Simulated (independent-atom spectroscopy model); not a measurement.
## Simulated characterisation of Ba₃Ga₂S₆

Density 4.062 g/cm³ (from a DFT-relaxed cell); formula mass 744 g/mol; mass fractions Ba 55.4 %, Ga 18.7 %, S 25.9 %.

**X-ray fluorescence.** Simulated primary fluorescence of a thick homogeneous sample (Sherman equation, xraylib cascade cross sections); no secondary enhancement or detector response. Only a fixed set of main lines is modelled (Kα, Kβ; from Sc Lℓ, Lη, Lα, Lβ1-4,6,15, Lγ1-3; from Gd Mα and Mβ, which are rough), and Siegbahn partners within 80 eV are merged at their weighted mean. Lines under 1 keV or 0.3 % are left out.

Conditions: 40 keV photons, incidence 45°, take-off 45° from the surface.

```csv
energy (keV),assignment,relative intensity,depth (μm)
4.465,"Ba Lα1,2",0.68,4.7
4.827,Ba Lβ1,0.43,5.7
9.243,"Ga Kα1,2",1.0,11
31.817,Ba Kα2,53.6,79
32.194,Ba Kα1,100.0,79
36.353,"Ba Kβ1,3",32.3,87
37.257,Ba Kβ2,7.0,89
```

The depth is the 1/e sampling depth of each line in this geometry.

**Electron mean free paths.** Calculated: TPP-2M for λ, Dirac partial waves of free atoms for elastic scattering, and the effective attenuation length L = λ(1 − 0.738 ω), ω being the single-scattering albedo. The TPP-2M gap parameter is set to 0, which shortens the paths if the solid is an insulator. Both formulas are extrapolated above 2 keV.

TPP-2M valence count per formula unit: 48; free-electron plasmon energy 14.7 eV.

```tsv
energy (eV)	inelastic λ (nm)	elastic (nm)	transport (nm)	albedo	attenuation length (nm)
200	0.765	0.548	1.77	0.302	0.595
300	0.985	0.663	2.41	0.290	0.774
500	1.40	0.857	3.89	0.265	1.13
700	1.79	1.03	5.60	0.242	1.47
736	1.86	1.06	5.95	0.238	1.53
1400	3.05	1.54	13.1	0.189	2.63
2000	4.06	1.91	21.1	0.162	3.57
3260	6.04	2.61	41.9	0.126	5.48
```

**Photoelectron survey.** Simulated without chemical shifts from Dirac-Slater cross sections, dipole angular factors and TPP-2M paths; analyser transmission is flat. The TPP-2M gap parameter is set to 0, which shortens the paths if the solid is an insulator. Listed are full shells bound by more than 14 eV, with kinetic energy above 150 eV and area above 1 % of the strongest (a doublet is listed only if both partners pass the cuts on binding and kinetic energy, and then whole if its stronger partner passes 1 %); Auger lines and the 2s levels of N, O and F are left out, and shallow levels are bands in real solids.

Conditions: photon energy 1486.7 eV, 54.7° between source and analyser.

| binding energy (eV) | assignment | relative intensity |
| --- | --- | --- |
| 14.8 | Ba 5p3/2 | 2.8 |
| 17.0 | Ba 5p1/2 | 1.4 |
| 18.7 | Ga 3d | 5.0 |
| 30.3 | Ba 5s | 1.4 |
| 89.9 | Ba 4d5/2 | 22.9 |
| 92.6 | Ba 4d3/2 | 15.9 |
| 100.0 | Ga 3p3/2 | 9.3 |
| 103.5 | Ga 3p1/2 | 4.8 |
| 159.5 | Ga 3s | 4.8 |
| 162.5 | S 2p3/2 | 14.0 |
| 163.6 | S 2p1/2 | 7.2 |
| 178.6 | Ba 4p3/2 | 17.2 |
| 192.0 | Ba 4p1/2 | 8.4 |
| 230.9 | S 2s | 17.7 |
| 253.5 | Ba 4s | 6.8 |
| 780.5 | Ba 3d5/2 | 100.0 |
| 795.7 | Ba 3d3/2 | 68.0 |
| 1063.0 | Ba 3p3/2 | 32.6 |
| 1116.4 | Ga 2p3/2 | 35.2 |
| 1137.0 | Ba 3p1/2 | 13.1 |
| 1143.2 | Ga 2p1/2 | 17.3 |
| 1293.0 | Ba 3s | 6.5 |
| 1299.0 | Ga 2s | 6.6 |
